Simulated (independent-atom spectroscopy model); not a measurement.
## X-ray reflectivity of BaTiO₃ / SrTiO₃

Calculated: specular X-ray reflectivity by Parratt recursion with Névot-Croce roughness and Henke factors; no beam divergence or background; θ is the grazing angle of incidence, not 2θ. Photon energy 17479.3 eV; layers from the top.

```csv
layer,density (g/cm³),thickness (nm),roughness of its top (nm)
BaTiO₃,5.68,4.23,0.3
SrTiO₃,5.12,substrate,0.37
```

| θ (°) | log₁₀ R |
| --- | --- |
| 0.1 | -0.03 |
| 0.15 | -0.47 |
| 0.2 | -1.37 |
| 0.25 | -1.87 |
| 0.3 | -2.27 |
| 0.35 | -2.62 |
| 0.4 | -2.93 |
| 0.45 | -3.20 |
| 0.5 | -3.42 |
| 0.55 | -3.59 |
| 0.6 | -3.73 |
| 0.65 | -3.86 |
| 0.7 | -4.00 |
| 0.75 | -4.15 |
| 0.8 | -4.32 |
| 0.85 | -4.49 |
| 0.9 | -4.65 |
| 0.95 | -4.80 |
| 1 | -4.91 |
| 1.05 | -5.01 |
| 1.1 | -5.10 |
| 1.15 | -5.20 |
| 1.2 | -5.31 |
| 1.25 | -5.44 |
| 1.3 | -5.58 |
| 1.35 | -5.72 |
| 1.4 | -5.86 |
| 1.45 | -5.97 |
| 1.5 | -6.07 |
| 1.55 | -6.16 |
| 1.6 | -6.25 |
| 1.65 | -6.36 |
| 1.7 | -6.47 |
| 1.75 | -6.60 |
| 1.8 | -6.74 |
| 1.85 | -6.87 |
| 1.9 | -7.00 |
| 1.95 | -7.11 |
| 2 | -7.21 |
| 2.05 | -7.31 |

The reflectivity stays below one half from 0.15° on. Away from its ends the grid shows no minima deeper than 0.02 in log₁₀ R, and log₁₀ R is -7.3 at 2.05°.
